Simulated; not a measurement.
YSF:
```
CELL_PARAMETERS angstrom
      3.78805     0.00000     0.00000
      0.00000     3.78805     0.00000
      0.00000     0.00000     6.86985
ATOMIC_POSITIONS crystal
  Y  0.00000 0.50000 0.22856
  Y  0.50000 0.00000 0.77144
  S  0.00000 0.50000 0.64347
  S  0.50000 0.00000 0.35653
  F  0.00000 0.00000 0.00000
  F  0.50000 0.50000 0.00000
```

Relaxed with PBE.

Q: Which orbitals make up the states near the band edges in DFT-PBE with PAW potentials?

A: Top 1 eV of the valence band: S 3p 80 %, Y 4d 14 %. Bottom 1 eV of the conduction band: Y 4d 85 %, S 3p 5 %, outside the projected shells 6 %. Projections are on Löwdin-orthogonalised atomic valence shells; empty p or d shells of many metals are not among them.

Q: Tabulate the density of states.

A: States/eV per cell of 6 atoms, in 0.25 eV bins, energy from the valence-band maximum.

| E (eV) | total | Y 4d | F 2p | S 3p |
|---|---|---|---|---|
| -7.85 | 0.00 | 0.00 | 0.00 | 0.00 |
| -7.60 | 0.00 | 0.00 | 0.00 | 0.00 |
| -7.35 | 0.00 | 0.00 | 0.00 | 0.00 |
| -7.10 | 0.00 | 0.00 | 0.00 | 0.00 |
| -6.85 | 0.00 | 0.00 | 0.00 | 0.00 |
| -6.60 | 0.74 | 0.07 | 0.60 | 0.03 |
| -6.35 | 4.35 | 0.42 | 3.63 | 0.11 |
| -6.10 | 5.15 | 0.54 | 4.33 | 0.14 |
| -5.85 | 7.42 | 0.50 | 6.20 | 0.33 |
| -5.60 | 12.80 | 0.96 | 11.17 | 0.30 |
| -5.35 | 2.48 | 0.13 | 2.23 | 0.04 |
| -5.10 | 3.11 | 0.15 | 2.83 | 0.04 |
| -4.85 | 2.78 | 0.12 | 2.58 | 0.03 |
| -4.60 | 3.55 | 0.13 | 3.34 | 0.04 |
| -4.35 | 4.96 | 0.18 | 4.69 | 0.05 |
| -4.10 | 0.67 | 0.02 | 0.65 | 0.00 |
| -3.85 | 0.00 | 0.00 | 0.00 | 0.00 |
| -3.60 | 0.60 | 0.11 | 0.01 | 0.46 |
| -3.35 | 3.01 | 0.51 | 0.17 | 2.17 |
| -3.10 | 4.70 | 0.62 | 0.43 | 3.30 |
| -2.85 | 3.34 | 0.44 | 0.23 | 2.43 |
| -2.60 | 2.60 | 0.38 | 0.13 | 1.93 |
| -2.35 | 1.17 | 0.15 | 0.08 | 0.87 |
| -2.10 | 1.50 | 0.16 | 0.06 | 1.17 |
| -1.85 | 4.25 | 0.58 | 0.14 | 3.34 |
| -1.60 | 4.87 | 0.78 | 0.15 | 3.74 |
| -1.35 | 6.51 | 1.18 | 0.26 | 4.86 |
| -1.10 | 5.84 | 1.11 | 0.21 | 4.35 |
| -0.85 | 3.39 | 0.58 | 0.11 | 2.60 |
| -0.60 | 2.80 | 0.40 | 0.09 | 2.22 |
| -0.35 | 2.77 | 0.25 | 0.09 | 2.29 |
| -0.10 | 0.65 | 0.04 | 0.02 | 0.57 |
| 0.15 | 0.00 | 0.00 | 0.00 | 0.00 |
| 0.40 | 0.00 | 0.00 | 0.00 | 0.00 |
| 0.65 | 0.00 | 0.00 | 0.00 | 0.00 |
| 0.90 | 0.00 | 0.00 | 0.00 | 0.00 |
| 1.15 | 0.00 | 0.00 | 0.00 | 0.00 |
| 1.40 | 0.02 | 0.02 | 0.00 | 0.00 |
| 1.65 | 0.12 | 0.10 | 0.00 | 0.00 |
| 1.90 | 0.20 | 0.17 | 0.00 | 0.01 |
| 2.15 | 0.25 | 0.21 | 0.00 | 0.02 |
| 2.40 | 0.30 | 0.25 | 0.00 | 0.02 |
| 2.65 | 0.41 | 0.34 | 0.01 | 0.03 |
| 2.90 | 0.55 | 0.44 | 0.02 | 0.04 |
| 3.15 | 0.79 | 0.64 | 0.04 | 0.06 |
| 3.40 | 1.24 | 1.00 | 0.04 | 0.08 |
| 3.65 | 2.94 | 2.40 | 0.04 | 0.10 |
| 3.90 | 7.08 | 5.84 | 0.09 | 0.16 |
| 4.15 | 6.84 | 5.67 | 0.14 | 0.16 |
| 4.40 | 7.87 | 6.39 | 0.26 | 0.29 |
| 4.65 | 8.10 | 6.49 | 0.29 | 0.39 |
| 4.90 | 7.13 | 5.58 | 0.29 | 0.46 |
| 5.15 | 5.38 | 4.10 | 0.18 | 0.44 |
| 5.40 | 5.55 | 4.39 | 0.18 | 0.49 |
| 5.65 | 7.29 | 5.57 | 0.23 | 0.82 |
| 5.90 | 5.21 | 3.94 | 0.17 | 0.67 |
| 6.15 | 4.61 | 3.21 | 0.15 | 0.86 |

Space group P4/nmm. The workflow started from a Materials Project entry (that database holds measured and hypothetical structures alike); the Crystallography Open Database copy checked does not list it. COD files the formula under space group No. 194, so this cell is another polymorph or a model. Whether it is the stable phase at ambient conditions was not checked. The PBE relaxation kept the symmetry of its start; its stability against distortions is not shown here. No spin polarisation was allowed. Scalar-relativistic: spin–orbit coupling is off unless named, which matters more the heavier the elements.

Potentials: the earlier of the program's two PAW sets.
